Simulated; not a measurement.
**Scan of one atom of the cell for NbN (rock salt)**

Relaxed NbN (rock salt):

```
CELL_PARAMETERS angstrom
      0.00000     2.19001     2.19001
      2.19001     0.00000     2.19001
      2.19001     2.19001     0.00000
ATOMIC_POSITIONS crystal
  N  0.00000 0.00000 0.00000
  Nb 0.50000 0.50000 0.50000
```

In this cell atom 2 (Nb, nearest neighbour N at 2.190 Å; its periodic images, 3.1 Å or more away, move with it) is moved by s along Cartesian [110], unit vector (0.707, 0.707, 0.000); all other atoms and the cell stay fixed.

Calculation: PBEsol (plane waves to 420 eV, PAW, scalar-relativistic). k mesh 15×15×15 (Γ-centred), Fermi-Dirac smearing 0.05 eV. Energies are smeared free energies. Stress and pressure are positive under compression. With partly filled bands, energies and forces of such displacements shift with the k mesh and the smearing. F∥ is the force on the atom along that direction. NbN is run without spin polarisation. NbN was relaxed with its symmetry unable to fall. The PAW data are the program's earlier set. This is a high-temperature form of NbN. ΔE is measured from the undisplaced structure.

```tsv
s (Å)	ΔE (eV/cell)	F∥ (eV/Å)	P (GPa)
-0.440	0.944	4.712	29.6
-0.352	0.580	3.583	19.3
-0.264	0.311	2.554	11.0
-0.176	0.128	1.570	4.9
-0.088	0.030	0.700	1.2
0.000	0.000	0.000	0.0
0.088	0.030	-0.700	1.2
0.176	0.128	-1.570	4.9
0.264	0.311	-2.554	11.0
0.352	0.580	-3.583	19.3
0.440	0.944	-4.712	29.6
```

Derived quantities:

- Energy at s = 0.440 Å = 944 meV/cell
- Force along the line at s = -0.440 Å = 4.71 eV/Å
- Symmetry of the curve = even: the same for both signs
- Shape of the curve = a single well with its minimum at or next to zero displacement
- Force constant k = d²E/ds² at s = 0 (finite differences) = 7.64 eV/Å²
- Harmonic estimate at the end of the scan = ½ks² = 740 meV/cell against the computed 944 meV/cell, so the well is stiffer than harmonic there
- Zone-centre optical wavenumber from k = 413 cm⁻¹

(A displaced cell: forces are minus the slopes of the energy, force constants its curvatures, and phonons follow from these.)
